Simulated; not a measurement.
AlNi:
```yaml
crystal:
  lattice:
    - [0.00000, 2.39959, 2.39959]
    - [2.39959, 0.00000, 2.39959]
    - [2.39959, 2.39959, 0.00000]
  atoms:
    - { symbol: Ni, position: [0.00000, 0.00000, 0.00000] }
    - { symbol: Al, position: [0.50000, 0.50000, 0.50000] }
```

Relaxed with PBEsol. Special points in fractions of this cell's reciprocal vectors: Γ (0.000, 0.000, 0.000); X (0.500, 0.000, 0.500); U (0.625, 0.250, 0.625); K (0.375, 0.375, 0.750); L (0.500, 0.500, 0.500); W (0.500, 0.250, 0.750).

Problem. List the band energies nearest the Fermi level at these points for PBEsol in a plane-wave PAW code.

Solution. In eV from the Fermi level; about four levels below and three above (degenerate sets whole), none deeper than 8.9 eV; … stands for higher levels left out; points with the same levels are listed once.

| k | below | above |
|---|---|---|
| Γ | -2.11 -2.11 -2.11 -2.05 -2.05 | 6.92 6.92 6.92 |
| X | -1.74 -1.24 -1.24 -0.24 | 1.75 1.75 5.80 |
| U | -2.10 -1.34 -1.01 -0.62 | 0.15 3.02 6.55 |
| L | -2.55 -2.55 -1.41 -1.41 -0.76 | 6.72 6.72 … |
| W | -1.24 -0.64 -0.22 -0.22 | 0.86 … |

Space group Fm-3m (rock salt). The start of the workflow was typed in or built on a structure type; neither database checked (COD, Materials Project) lists it. It is not the phase usual at ambient conditions (space group No. 221). The PBEsol relaxation kept the symmetry of its start. At this level the phase is mechanically unstable. The workflow began spin-polarised and lost its moments.

Potentials: the earlier of the program's two PAW sets. The files were generated under PBE; for other functionals the program regenerates the frozen cores, and for LDA and PBEsol the local potential too.
